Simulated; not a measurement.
Y₂NS₂:
```
CELL_PARAMETERS angstrom
      3.71732     0.00000     0.00000
     -1.85866     3.21929     0.00000
      0.00000     0.00000    38.00000
ATOMIC_POSITIONS crystal
  S  0.33333 0.66667 0.42310
  Y  0.66667 0.33333 0.46342
  N  0.00000 0.00000 0.50000
  Y  0.33333 0.66667 0.53658
  S  0.66667 0.33333 0.57690
```
The layer is periodic in x and y and isolated along z.

Relaxed with r²SCAN+D4.

All from plane-wave PAW r²SCAN+D4, unless another level is named. Give the dynamical stability at Γ.

no clearly imaginary mode.

Predict the Bader charges.

S -1.04, Y +1.95, N -1.82 e.

What about the highest zone-centre frequency?

47.5 meV.

Space group P-3m1 (M2XT2 MXene (fcc sites)-type). The layer was typed in or built on a layer type; whether it exists free-standing was not checked. Symmetry was held in the r²SCAN+D4 relaxation. The workflow began spin-polarised and lost its moments.

Potentials: the later of the program's two PAW sets.
